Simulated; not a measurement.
Ge:
```yaml
crystal:
  lattice:
    - [4.06500, 0.00000, 0.00000]
    - [-2.03250, 3.52039, 0.00000]
    - [0.00000, 0.00000, 13.34095]
  atoms:
    - { symbol: Ge, position: [0.00000, 0.00000, 0.40681] }
    - { symbol: Ge, position: [0.00000, 0.00000, 0.59319] }
    - { symbol: Ge, position: [0.00000, 0.00000, 0.90681] }
    - { symbol: Ge, position: [0.00000, 0.00000, 0.09319] }
    - { symbol: Ge, position: [0.33333, 0.66667, 0.34417] }
    - { symbol: Ge, position: [0.66667, 0.33333, 0.65583] }
    - { symbol: Ge, position: [0.66667, 0.33333, 0.84417] }
    - { symbol: Ge, position: [0.33333, 0.66667, 0.15583] }
```

Relaxed with PBE. Special points in fractions of this cell's reciprocal vectors: Γ (0.000, 0.000, 0.000); M (0.500, 0.000, 0.000); K (0.333, 0.333, 0.000); A (0.000, 0.000, 0.500); L (0.500, 0.000, 0.500); H (0.333, 0.333, 0.500).

Question: List the band energies nearest the Fermi level at these points for the unnamed program at the PBE level (PAW).

Answer: In eV from the Fermi level; about four levels below and three above (degenerate sets whole), none deeper than 8.9 eV; points with the same levels are listed once.

```tsv
k	below	above
Γ	-0.76 -0.76 -0.39 -0.11 0.00	0.08 0.08 0.41
M	-2.24 -2.24 -1.68 -1.32	0.19 0.42 0.71
K	-3.24 -2.50 -2.50 -1.87	1.32 2.21 2.21
A	-0.25 -0.25 -0.25 -0.25	0.09 0.09 0.97 0.97
L	-2.41 -2.41 -1.65 -1.65	0.72 0.72 1.27 1.27
H	-2.64 -2.64 -2.28 -2.28	1.46 1.46 2.62 2.62
```

Space group P6_3/mmc. The first step of the workflow began from a Materials Project structure, measured or hypothetical; the Crystallography Open Database copy checked does not list it. It is not the phase usual at ambient conditions (space group No. 227). Symmetry was held in the PBE relaxation; its stability against distortions is not shown here. The Fermi level of a semimetal is unsure by some 0.05 eV on such meshes. Scalar-relativistic: spin–orbit coupling is off unless named, which matters more the heavier the elements.

Potentials: the later of the program's two PAW sets.
